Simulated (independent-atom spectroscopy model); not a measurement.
Photoelectron survey of TiNi

Material: TiNi, density 6.458 g/cm³ (from a cell in the Crystallography Open Database). Simulated without chemical shifts from Dirac-Slater cross sections, dipole angular factors and TPP-2M paths; analyser transmission is flat. The TPP-2M gap parameter is set to 0, which shortens the paths if the solid is an insulator. At this photon energy non-dipole terms are ignored and TPP-2M is extrapolated. Listed are full shells bound by more than 14 eV, with kinetic energy above 150 eV and area above 1 % of the strongest (a doublet is listed only if both partners pass the cuts on binding and kinetic energy, and then whole if its stronger partner passes 1 %); Auger lines and the 2s levels of N, O and F are left out, and shallow levels are bands in real solids.

Conditions: photon energy 5414.7 eV, 54.7° between source and analyser.

Peaks as binding energy (eV) (assignment, relative intensity): 32.6 (Ti 3p, 3.7), 58.7 (Ti 3s, 6.1), 66.2 (Ni 3p3/2, 8.8), 68.0 (Ni 3p1/2, 4.7), 110.8 (Ni 3s, 13.6), 453.8 (Ti 2p3/2, 19.0), 460.2 (Ti 2p1/2, 10.0), 560.9 (Ti 2s, 41.4), 852.7 (Ni 2p3/2, 62.3), 870.0 (Ni 2p1/2, 33.3), 1008.6 (Ni 2s, 79.9), 4966.0 (Ti 1s, 100.0).
